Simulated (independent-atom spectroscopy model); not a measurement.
# X-ray reflectivity of HfO₂ / Si

Model calculation of the specular X-ray reflectivity by Parratt recursion with Névot-Croce roughness and Henke factors; no beam divergence or background; θ is the grazing angle of incidence, not 2θ. Photon energy 6930.3 eV; layers from the top.

| layer | density (g/cm³) | thickness (nm) | roughness of its top (nm) |
| --- | --- | --- | --- |
| HfO₂ | 9.39 | 19.8 | 0.32 |
| Si | 2.33 | substrate | 0.84 |

(θ (°), log₁₀ R): (0.100, -0.02), (0.150, -0.02), (0.200, -0.03), (0.250, -0.05), (0.300, -0.06), (0.350, -0.08), (0.400, -0.13), (0.450, -0.24), (0.500, -0.76), (0.550, -1.18), (0.600, -1.06), (0.650, -1.53), (0.700, -2.18), (0.750, -1.75), (0.800, -1.74), (0.850, -2.12), (0.900, -2.74), (0.950, -2.43), (1.000, -2.25), (1.050, -2.41), (1.100, -2.88), (1.150, -3.10), (1.200, -2.81), (1.250, -2.75), (1.300, -2.95), (1.350, -3.34), (1.400, -3.40), (1.450, -3.19), (1.500, -3.18), (1.550, -3.37), (1.600, -3.66), (1.650, -3.68), (1.700, -3.56), (1.750, -3.56), (1.800, -3.72), (1.850, -3.93), (1.900, -3.96), (1.950, -3.89), (2.000, -3.91), (2.050, -4.03)

The reflectivity stays below one half from 0.5° on. Away from its ends the grid shows 7 minima deeper than 0.02 in log₁₀ R, and log₁₀ R is -4.0 at 2.05°.
